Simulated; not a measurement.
# How far is this Al2O5 from the hull?

Method: DFT PBE, scalar-relativistic, plane waves, PAW. All cells share a 420 eV cutoff and Γ-centred k meshes spaced about 0.3 Å⁻¹ or finer (0.25 for metals, 2π included). Spin is collinear in cells that carry moments; the others ran without spin or lost their moments.

Energies over the elements count from the elements' standard structures at the same level (O₂ as a molecule), with no fitted energy shifts.

These are static total energies at zero pressure. No dispersion correction is applied, so the spacing and binding between layers, chains or molecules are poorly described (Al2O5 P1). The magnetic state reached may not be the lowest.

The competitors are the elements and 5 reference phases of this chemical system (from databases or known types: Al11O18, Al2O, Al2O3, Al2O5, AlO2), relaxed at the same level; some compounds that the part of the Crystallography Open Database at hand lists (AlO) aren't among them, so the margin is a lower bound.

The candidate was reached from: a relaxed cell, shaken at random and relaxed again.

```xyz
21
Lattice="2.9719 0.0000 0.0000 1.4851 7.3960 0.0000 0.0083 0.2393 12.3409" Properties=species:S:1:pos:R:3 pbc="T T T"
Al    2.9933    1.7302   10.9736
Al    1.4017    4.1977   10.9590
Al    3.1299    6.6710   10.9442
Al    1.4973    0.9505    1.3687
Al    3.1211    3.4056    1.3991
Al    1.3926    5.8791    1.3828
O     1.4613    7.0625    6.7839
O     2.9468    5.5483    6.7662
O     1.4612    7.0767    5.5692
O     2.9470    5.5627    5.5512
O     1.4962    0.9477   10.2800
O     2.8902    3.4113   10.3012
O     1.6354    5.8753   10.2923
O     2.9722    1.7328    2.0627
O     1.6267    4.2017    2.0500
O     2.8811    6.6653    2.0410
O     2.7941    0.0151    0.0043
O     1.3147    2.6656   12.3385
O     3.2502    4.9189    0.0005
O     1.3586    2.6175    6.7702
O     1.5662    2.6141    5.5703
```

Problem. Into what would it decompose?

Solution. Its formation energy is -2.003 eV/atom. The lowest competing mixture at this composition is this:

```
 phase     space group   source  share of atoms  ΔE_f (eV/atom)
O₂ gas               -  element          0.2857           0.000
 Al2O3  R-3c (No. 167)      COD          0.7143          -2.978
```

The mixture lies at -2.127 eV/atom, and the candidate lies at least 124 meV/atom above it. The candidate matches no cell in the subsets of the Crystallography Open Database and the Materials Project at hand. It holds O–O pairs (shortest 1.21 Å, as in O₂). It carries parallel moments up to 0.6 μB.
